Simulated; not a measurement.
The relaxed structure here is a generated cell of Si2Ru: the first start was made by a random draw of sites in a space group, and the end was not matched to a known phase here, so it may be hypothetical.

One stationary structure of Si$_{2}$Ru. Computed with r2SCAN (plane waves to 500 eV, PAW, scalar-relativistic).

```cif
data_Ru2Si4
_chemical_formula_sum 'Ru2 Si4'
_space_group_name_H-M_alt 'P 1'
_space_group_IT_number 1
_cell_length_a 3.72831
_cell_length_b 3.72831
_cell_length_c 6.19095
_cell_angle_alpha 90.000
_cell_angle_beta 90.000
_cell_angle_gamma 90.000
loop_
_space_group_symop_operation_xyz
  'x, y, z'
loop_
_atom_site_label
_atom_site_type_symbol
_atom_site_fract_x
_atom_site_fract_y
_atom_site_fract_z
_atom_site_occupancy
Ru1 Ru 0.50000 0.50000 0.75000 1
Ru2 Ru 0.50000 0.50000 0.25000 1
Si1 Si 0.00000 0.50000 0.00000 1
Si2 Si 0.50000 0.00000 0.50000 1
Si3 Si 0.00000 0.00000 0.75000 1
Si4 Si 0.00000 0.00000 0.25000 1
```

Q: Find the space group and the Wyckoff positions (tolerance 0.01 Å).

A: Space group P4₂/mmc (No. 131); a = 3.7283 Å, b = 3.7283 Å, c = 6.1910 Å, α = 90.00°, β = 90.00°, γ = 90.00°

```json
[
 {"atom": "Ru", "site": "2f", "symmetry": "-4m2", "x": "0.5000", "y": "0.5000", "z": "0.2500"},
 {"atom": "Si", "site": "2c", "symmetry": "mmm.", "x": "0.0000", "y": "0.5000", "z": "0.0000"},
 {"atom": "Si", "site": "2e", "symmetry": "-4m2", "x": "0.0000", "y": "0.0000", "z": "0.2500"}
]
```

Q: Give the shortest distances between elements (the closest pairs, up to four, under 3.6 Å).

A: Ru–Si 2.42 Å; Si–Si 2.42 Å; Ru–Ru 3.10 Å.

```yaml
volume_per_atom: 14.34 Å³
density: 6.07 g/cm³
band_gap: zero (metallic)
Density of states at the Fermi level: about 0.45 states/eV/atom (0.05 eV Fermi–Dirac broadening, 13×13×8 k-mesh)
```

No spin polarisation in the result.

The run could not lose the symmetry of its start; a randomly shaken copy of 12 atoms returns to this structure.
